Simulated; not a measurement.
Clean, relaxed (100) surface of SnSe, space group Fm-3m (No. 225) (top face towards +c; atoms held fixed, by place in the list: 1, 2):

```xyz
6
Lattice="4.2041 0.0000 0.0000 0.0000 4.2041 0.0000 0.0000 0.0000 22.9455" Properties=species:S:1:pos:R:3 pbc="T T T"
Sn    2.1021    2.1021    8.5000
Se    0.0000    0.0000    8.5000
Sn    0.0000    0.0000   11.3918
Se    2.1021    2.1021   11.3774
Sn    2.1021    2.1021   14.2291
Se    0.0000    0.0000   14.2753
```

These are results of DFT PBEsol, scalar-relativistic, plane waves, PAW, not measurements. Cutoff 420 eV; k points 6×6×1 on the computed 6-atom cell (Γ-centred); Gaussian smearing, width 0.05 eV; no spin polarisation. A dipole correction removes the field between periodic images along c.

With the adsorbate the run is spin-polarised, so any moments that the slab's own atoms take up count into E_ads.

Si (atom) is adsorbed on the top face, one adsorbate per 17.7 Å², and relaxed from 2 starting sites (fractions of a and b). E_ads counts from the clean slab and the free adsorbate (spin-polarised where it has unpaired electrons); negative means bound. Heights count from the highest slab atom after relaxation. Δp counts per cell along +c. Bonded neighbours lie within 1.25 times the sum of covalent radii (1.35 for H) and, on that scale, within 12 % of the closest. With the adsorbate the cell is lengthened along c to keep the vacuum.

| start | ends at | E_ads (eV) | height (Å) | shortest contact | Δp (e·Å) |
| --- | --- | --- | --- | --- | --- |
| top (Se) at (0.00, 0.00) | (0.00, 0.00), 1 bonded neighbour (Se), largest slab move 1.7 Å | -3.16 | 0.82 | Si–Se 2.29 Å | -0.015 |
| hollow (Se-Se) at (0.00, 0.50) | (0.00, 0.50), 4 bonded neighbours (Se and Sn) | -3.16 | 1.52 | Si–Se 2.59 Å | -0.038 |

Among the sites tried, the lowest end comes from the hollow (Se-Se) at (0.00, 0.50) start; the top (Se) at (0.00, 0.00) start ended within 0.02 eV of it, though not always at the same place; other sites may lie lower.

Each end is the local minimum or symmetric point that its start leads to. Where slab atoms move by over 1 Å the face has restacked or been rebuilt, which that row's energy includes. The slab is only 5.9 Å thick, so the energies aren't converged with thickness.

The reference crystal is the rock-salt form of SnSe, which isn't its usual structure.

Wall times, where recorded: PBEsol cell relaxation (2 atoms), 5.2 s on one thread of Intel Xeon 6975P-C (Granite Rapids); PBEsol single point, 2.8 min on one thread (processor not recorded); PBEsol relaxation (3 runs, 6 to 7 atoms), 48 s to 9.2 min each on 2 threads of Arm Neoverse V1. Launch command of the longest: `dft run input.yaml --threads 2 --pin off --max-ram 5120MiB --backend cpu --events-out ev --progress --plain --runs-dir out`. Each time covers all that its run computed. Some hosts were shared with other jobs. The program was a development build.
